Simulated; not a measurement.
Ca:
```
CELL_PARAMETERS angstrom
     -2.15304     2.15304     2.15304
      2.15304    -2.15304     2.15304
      2.15304     2.15304    -2.15304
ATOMIC_POSITIONS crystal
  Ca 0.00000 0.00000 0.00000
```

Relaxed with PBE+D3(BJ). Special points in fractions of this cell's reciprocal vectors: Γ (0.000, 0.000, 0.000); H (0.500, -0.500, 0.500); N (0.000, 0.000, 0.500); P (0.250, 0.250, 0.250).

Task: List the band energies nearest the Fermi level at these points for DFT-PBE+D3(BJ) with PAW potentials.

Result: In eV from the Fermi level; about four levels below and three above (degenerate sets whole), none deeper than 8.9 eV; points with the same levels are listed once.

| k | below | above |
|---|---|---|
| Γ | -4.19 | 2.35 2.35 2.35 |
| H | -0.04 -0.04 | 4.13 4.13 4.13 |
| N | -0.95 | 0.00 1.33 3.38 |
| P | – | 0.33 0.33 0.33 |

Space group Im-3m (bcc (W type)). This is a known high-temperature phase of the composition, computed here at zero pressure and temperature. The PBE+D3(BJ) relaxation kept the symmetry of its start; its stability against distortions is not shown here. The pairwise dispersion correction was not fitted to metals.

Potentials: the later of the program's two PAW sets.
